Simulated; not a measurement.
A starting guess for InP:

```yaml
crystal:
  lattice:
    - [3.17911, 0.00000, 0.00000]
    - [0.00000, 3.17911, 0.00000]
    - [0.00000, 0.00000, 3.17911]
  atoms:
    - { symbol: In, position: [0.00000, 0.00000, 0.00000] }
    - { symbol: P, position: [0.50000, 0.50000, 0.50000] }
```

Question: What pressure does DFT-PBEsol with PAW potentials find here?

Answer: 22.5 GPa.

Question: Cell and atoms are relaxed under the start's symmetry. What changes?

Answer: The volume grows by 21.2 % and the energy changes by -195 meV/atom; space group Pm-3m. Structure at the end of this first relaxation, on a coarse k-mesh:
```yaml
crystal:
  lattice:
    - [3.38938, 0.00000, 0.00000]
    - [0.00000, 3.38938, 0.00000]
    - [0.00000, 0.00000, 3.38938]
  atoms:
    - { symbol: In, position: [0.00000, 0.00000, 0.00000] }
    - { symbol: P, position: [0.50000, 0.50000, 0.50000] }
```

The cell is a constructed one: a structure type filled with these elements; neither database checked (COD, Materials Project) lists it. It is not the phase usual at ambient conditions (space group No. 216). The cell was relaxed with PBEsol under the symmetry of its start; whether a distortion lowers the energy is not shown.

Potentials: the earlier of the program's two PAW sets. The files were generated under PBE; for other functionals the program regenerates the frozen cores, and for LDA and PBEsol the local potential too.
